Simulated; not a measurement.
The following input was run with an electronic-structure code.

```yaml
crystal:
  lattice:
    - [4.059673943, 0.0, 0.0]
    - [0.0, 4.059673943, 0.0]
    - [0.0, 0.0, 4.059673943]
  atoms:
    - { symbol: Cd, position: [0.0, 0.5, 0.5] }
    - { symbol: Cd, position: [0.5, 0.0, 0.5] }
    - { symbol: Cd, position: [0.5, 0.5, 0.0] }
    - { symbol: Ir, position: [0.0, 0.0, 0.0] }
basis:
  ecutwfc: 420
kpoints:
  mp_grid: { grid: [10, 10, 10] }
hamiltonian:
  xc: pbesol
scf:
  occupations: { method: gaussian, width: 0.1 }
output:
  forces: true
  stress: true
  eigenvalues: true
```

Launched with
```bash
dft run input.yaml --threads 1 --pin off --max-ram 1331MiB --backend cpu --events-out ev --progress --plain --runs-dir out
```

All numbers below come from an electronic-structure code, DFT PBEsol, scalar-relativistic, plane waves, PAW.

From the run's log, abridged:

```
Pseudopotentials: kind: paw
Pseudopotential: Cd, paw, valence charge 20, recommended cutoff 420 eV (normal)
Pseudopotential: Ir, paw, valence charge 17, recommended cutoff 420 eV (normal)
Functional definition: PBEsol
Crystal: 4 atoms, lattice volume = 66.907 Å³
Basis set: ecut = 420 eV, 1357 PW (Γ), exchange–correlation on 60×60×60 points (8 copies of the dense FFT grid, shifted against one another)
Bands: 47, of which v1, the nominal top of the filled ones, is band 39 counted from 1 (38 counted from 0)
Symmetry: 48 space group operations
Space group: Pm-3m (ITA 221), of the structure as read, at distance tolerance 4.1e-5 Å
k-points: 56 of 1000
Initial density: superposition of atomic densities (neutral atoms: chi_scale 0, normalization atom), corrected by the library's trained network
Initial wavefunctions: pseudopotential atomic-orbital guess
Functional: x = pbesol(κ = 0.804, μ = 0.12345679), c = pbesol(β = 0.046)
SCF iter   1: F=—  HF=-36350.841696 eV  |F-HF|=—  |Δ(HF+E_count)|=         —  Δρ=9.89e-3  dr2=9.30e-2  ethr=1.77e-3  ⟨swp⟩=5.8  Hψ=8725  notcnv=0  defer=45
SCF iter   2: F=—  HF=-36350.828525 eV  |F-HF|=—  |Δ(HF+E_count)|=   1.32e-2  Δρ=4.97e-3  dr2=2.66e-2  ethr=1.21e-4  ⟨swp⟩=1.1  Hψ=3085  notcnv=0  defer=50
SCF iter   3: F=—  HF=-36350.823665 eV  |F-HF|=—  |Δ(HF+E_count)|=   4.86e-3  Δρ=6.95e-4  dr2=3.71e-4  ethr=3.46e-5  ⟨swp⟩=2.0  Hψ=2767  notcnv=0  defer=50
SCF iter   4: F=—  HF=-36350.823602 eV  |F-HF|=—  |Δ(HF+E_count)|=   6.36e-5  Δρ=2.29e-4  dr2=4.03e-5  ethr=4.82e-7  ⟨swp⟩=2.3  Hψ=3532  notcnv=0  defer=50
SCF iter   5: F=—  HF=-36350.823644 eV  |F-HF|=—  |Δ(HF+E_count)|=   4.18e-5  Δρ=5.31e-5  dr2=1.65e-6  ethr=5.24e-8  ⟨swp⟩=2.3  Hψ=4094  notcnv=0  defer=50
SCF iter   6: F=—  HF=-36350.823644 eV  |F-HF|=—  |Δ(HF+E_count)|=   8.34e-8  Δρ=1.07e-5  dr2=1.05e-7  ethr=2.14e-9  ⟨swp⟩=2.0  Hψ=2781  notcnv=0  defer=50
SCF iter   7: F=-36350.823644 eV  HF=-36350.823644 eV  |F-HF|=2.71e-9  |Δ(HF+E_count)|=   1.33e-8  Δρ=2.03e-6  dr2=4.49e-9  ethr=1.30e-10  ⟨swp⟩=8.2  Hψ=9583  notcnv=0
SCF 1 converged in 7 iterations: F = -36350.823644 eV  dr2 = 4.49e-9
SCF converged after 7 iterations
Free energy (F): -36350.823644 eV
Harris-Foulkes:  -36350.823644 eV  (|F-HF|=2.71e-9)
Internal energy: -36350.814163 eV  (E = F + TS)
E sigma→0 (E₀):  -36350.818903 eV
Entropy (-TS):   -0.009480 eV (-2.370 meV/atom)
Fermi energy:    19.721091 eV
--- Per-component energies (eV) ---
  E_band       = -1045.006247
  E_kinetic    = 2145.704109
  E_local      = -8796.431051  (includes V_loc(G=0)·N_el)
  E_nonlocal   = 182.773363
  E_hartree    = 4118.772522
  E_xc         = -797.982740
  E_vxc        = -969.699283  (∫ρ·V_xc dr)
  E_paw        = -21125.414956  (= ΣΔE_a)
  E_vpaw       = -1844.899737  (= ΣTr[D̂ρ^β])
  E_aug_tail   = 0.000128  (compensation charges beyond the density's cutoff)
  E_ewald      = -12079.526701
  E_core_change = 1.291164  (= ΣΔE_core)
  E_smearing   = -0.009480  (= −TS)
--- Forces (eV/Å), atoms counted from 1 ---
  atom   1  Cd     0.00000000     0.00000000     0.00000000
  atom   2  Cd     0.00000000     0.00000000     0.00000000
  atom   3  Cd     0.00000000     0.00000000     0.00000000
  atom   4  Ir     0.00000000     0.00000000     0.00000000
--- Stress (GPa, compression-positive) ---
        7.219541       0.000000       0.000000
        0.000000       7.219541       0.000000
        0.000000       0.000000       7.219541
  P = ⅓ Tr σ = 7.2195 GPa (72.195 kbar)
--- Band table (eV; the first three rows and the last of 56) ---
  k-point 0: bands = ["-83.2422", "-83.2310", "-83.2310", "-71.5689", "-44.4117", "-44.4117", "-44.4117", "-44.2740", "-44.2740", "-44.2740", "-44.2727", "-44.2727", "-44.2727", "-28.4736", "-28.4736", "-28.4736", "8.9755", "9.4096", "9.4096", "9.4096", "9.5807", "9.7793", "9.7793", "10.7843", "10.7843", "10.7843", "11.2358", "11.2358", "11.7531", "11.8302", "11.8302", "11.8302", "17.3989", "17.3989", "18.6898", "18.6898", "18.6898", "19.2644", "19.2644", "19.2644", "23.7011", "25.1552", "25.1552", "27.9076", "27.9076", "27.9076", "29.0615"]
  k-point 1: bands = ["-83.2419", "-83.2312", "-83.2310", "-71.5689", "-44.4112", "-44.4112", "-44.4108", "-44.2743", "-44.2743", "-44.2741", "-44.2738", "-44.2730", "-44.2730", "-28.4740", "-28.4736", "-28.4736", "9.0270", "9.4272", "9.4508", "9.4508", "9.6805", "9.8052", "9.8258", "10.7648", "10.7936", "10.7936", "11.2016", "11.2386", "11.7219", "11.7485", "11.7485", "11.8302", "17.1337", "17.3864", "18.2890", "18.2890", "18.6814", "18.9122", "19.7876", "19.7876", "23.9748", "24.9579", "25.6649", "27.8822", "27.8822", "27.9303", "28.5831"]
  k-point 2: bands = ["-83.2412", "-83.2319", "-83.2310", "-71.5689", "-44.4099", "-44.4099", "-44.4082", "-44.2765", "-44.2754", "-44.2754", "-44.2742", "-44.2732", "-44.2732", "-28.4750", "-28.4737", "-28.4737", "9.1670", "9.4762", "9.5728", "9.5728", "9.8537", "9.9574", "9.9950", "10.7111", "10.8150", "10.8150", "11.1162", "11.2446", "11.5283", "11.5283", "11.6319", "11.8304", "16.2344", "17.3524", "17.8008", "17.8008", "18.5151", "18.6597", "20.6438", "20.6438", "24.2332", "24.4999", "27.0737", "27.3674", "27.3674", "27.7242", "27.9660"]
  k-point 55: bands = ["-83.2347", "-83.2347", "-83.2347", "-71.5688", "-44.4640", "-44.3694", "-44.3694", "-44.3108", "-44.3108", "-44.3108", "-44.2478", "-44.2478", "-44.2478", "-28.4761", "-28.4761", "-28.4761", "9.4341", "9.5208", "9.5208", "9.5208", "10.2991", "10.2991", "10.2991", "10.7496", "10.7496", "10.7496", "11.0574", "11.0574", "11.7170", "11.7170", "11.7170", "16.4018", "16.4018", "16.4018", "16.4888", "17.6571", "17.6571", "17.6571", "18.7801", "18.7801", "20.8143", "22.4566", "22.4566", "22.4566", "32.9143", "33.1778", "33.1778"]
```

Self-consistency was reached.

Spin–orbit coupling is left out, which can shift energies with elements as heavy as these.

Run time: the PBEsol single point behind this (4 atoms in its input) needed 16 s (wall time) on one thread (processor not recorded). The program was a development build.
